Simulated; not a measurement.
## Al (space group P6_3/mmc), energy against volume

Al (space group P6_3/mmc)

Space group P6₃/mmc (No. 194); a = b = 2.829 Å, c = 9.368 Å, α = β = 90.00°, γ = 120.00°

```
atom  site  symmetry       x       y       z
----  ----  --------  ------  ------  ------
Al      2a      -3m.  0.0000  0.0000  0.0000
Al      2c      -6m2  0.3333  0.6667  0.2500
```

E(V) scan at fixed shape, V₀ the volume above. Symmetry pins the atoms to their sites.

Level of theory: PBEsol (plane waves to 420 eV, PAW, scalar-relativistic). k mesh 19×19×5 (Γ-centred), Fermi-Dirac smearing 0.05 eV. Energies are smeared free energies. Compression counts positive. With the shape held, the modulus is that of even scaling; a crystal free to change shape is softer. Al was relaxed with its symmetry unable to fall. The PAW data are the program's earlier set. This structure of Al comes from the Materials Project and wasn't matched to a measured cell, so whether it has been observed is unchecked; the measured ambient cells at hand have space group No. 225. The zero of ΔE is the relaxed starting cell.

| V (Å³/cell) | ΔE (eV/atom) | P (GPa) |
|---|---|---|
| 54.55 | 0.145 | 20.9 |
| 57.15 | 0.075 | 13.9 |
| 59.74 | 0.031 | 8.2 |
| 62.34 | 0.007 | 3.6 |
| 64.94 | 0.000 | 0.0 |
| 67.54 | 0.006 | -2.9 |
| 70.13 | 0.023 | -5.3 |
| 72.73 | 0.048 | -7.1 |
| 75.33 | 0.080 | -8.6 |

Derived quantities:

```
Property                                                                      Result
---------------------------------------------------------------------  -------------
Pressure at the smallest volume                                             20.9 GPa
Energy cost of the largest compression                                  145 meV/atom
Energy cost of the largest expansion                                     80 meV/atom
Bulk modulus at fixed cell shape B₀ (third-order Birch-Murnaghan fit)       81.1 GPa
Pressure derivative B₀′ (fit)                                                    4.5
Equilibrium volume of the fit                                          16.24 Å³/atom
Pressure for 5 % compression (fit)                                           4.7 GPa
```

(Under strain, the slope of the energy per volume gives the stress and its curvature an elastic modulus.)
